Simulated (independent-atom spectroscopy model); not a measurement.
Model calculation of the angle-resolved photoelectron peak ratio of a uniform film on a substrate, with effective attenuation lengths from TPP-2M inelastic mean free paths (nominal band gaps) corrected for elastic scattering by the single-scattering albedo, Dirac-Hartree-Slater cross sections, magic-angle geometry in the dipole approximation. Angles are from the surface normal. Film Au (18.61 g/cm³) on Si (2.33 g/cm³), photon energy 9251.7 eV, peaks Au 3p3/2 (film) and Si 1s (substrate).

Attenuation lengths: 4.62 nm for the film peak in the film, 5.19 nm for the substrate peak in the film and 12.1 nm in the substrate.

Problem. The model is R = R∞·[1 − exp(−d/(L_f cos θ))]/exp(−d/(L_s cos θ)), with L_f and L_s the lengths of the film and substrate peaks in the film, and R∞ = 2.604 the ratio of the two bulk signals. How thick is the film?

```
emission angle (°)  film/substrate ratio
                 0                  2.61
                10                  2.66
                20                  2.84
                30                  3.17
                40                  3.78
                45                  4.25
                50                  4.91
                55                  5.89
```

Solution. d = 3.4 nm. At normal emission 1 − exp(−d/L_f) = 0.521 and exp(−d/L_s) = 0.520, which gives R ≈ 2.61.
